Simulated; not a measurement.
A starting guess for La:

```yaml
crystal:
  lattice:
    - [3.75000, 0.00000, 0.00000]
    - [-1.87500, 3.24760, 0.00000]
    - [0.00000, 0.00000, 6.07000]
  atoms:
    - { symbol: La, position: [0.33333, 0.66667, 0.25000] }
    - { symbol: La, position: [0.66667, 0.33333, 0.75000] }
```

Question: What pressure does plane-wave PAW r²SCAN find here?

Answer: 0.5 GPa.

Question: Cell and atoms are relaxed under the start's symmetry. What changes?

Answer: The volume grows by 2.2 % and the energy changes by -2 meV/atom; space group P6_3/mmc. Structure at the end of this first relaxation, on a coarse k-mesh:
```yaml
crystal:
  lattice:
    - [3.80720, 0.00000, 0.00000]
    - [-1.90360, 3.29713, 0.00000]
    - [0.00000, 0.00000, 6.01850]
  atoms:
    - { symbol: La, position: [0.33333, 0.66667, 0.25000] }
    - { symbol: La, position: [0.66667, 0.33333, 0.75000] }
```

The workflow started from an entry of the Crystallography Open Database (COD). Its sites differ from those of the usual phase in this space group: another stacking or structure type. The r²SCAN relaxation kept the symmetry of its start; its stability against distortions is not shown here. Spin–orbit coupling is left out wherever it is not named.

Potentials: the earlier of the program's two PAW sets. The files were generated under PBE; for other functionals the program regenerates the frozen cores, and for LDA and PBEsol the local potential too.
